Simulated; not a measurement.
The relaxed structure here is a generated cell of Be: the first start was made by placing the elements on the sites of a structure type, and the end was not matched to a known phase here, so it may be hypothetical. Known forms of Be include space group No. 194.

The end point of a relaxation of Be. Space group Cmcm (No. 63). Level of theory: PBE (plane waves to 420 eV, PAW, scalar-relativistic).

```cif
data_Be4
_chemical_formula_sum 'Be4'
_space_group_name_H-M_alt 'P 1'
_space_group_IT_number 1
_cell_length_a 4.29360
_cell_length_b 4.29360
_cell_length_c 3.50340
_cell_angle_alpha 90.000
_cell_angle_beta 90.000
_cell_angle_gamma 150.210
loop_
_space_group_symop_operation_xyz
  'x, y, z'
loop_
_atom_site_label
_atom_site_type_symbol
_atom_site_fract_x
_atom_site_fract_y
_atom_site_fract_z
_atom_site_occupancy
Be1 Be 0.43443 0.56557 0.25000 1
Be2 Be 0.83061 0.16939 0.75000 1
Be3 Be 0.16939 0.83061 0.25000 1
Be4 Be 0.56557 0.43443 0.75000 1
```

```json
{
  "volume_per_atom": "8.02 Å³",
  "band_gap": "no gap (metallic)",
  "Density of states at the Fermi level": "about 0.13 states/eV/atom (0.05 eV Fermi–Dirac broadening, 22×22×13 k-mesh)",
  "shortest_distances": "Be–Be 2.06 Å",
  "k-mesh": "22×22×13"
}
```

No spin polarisation in the result.

The run could not lose the symmetry of its start, so the end can be a saddle point.

It was reached from a disturbed copy of a Fmmm (No. 69) cell, against which it lies -0.21 eV/atom.
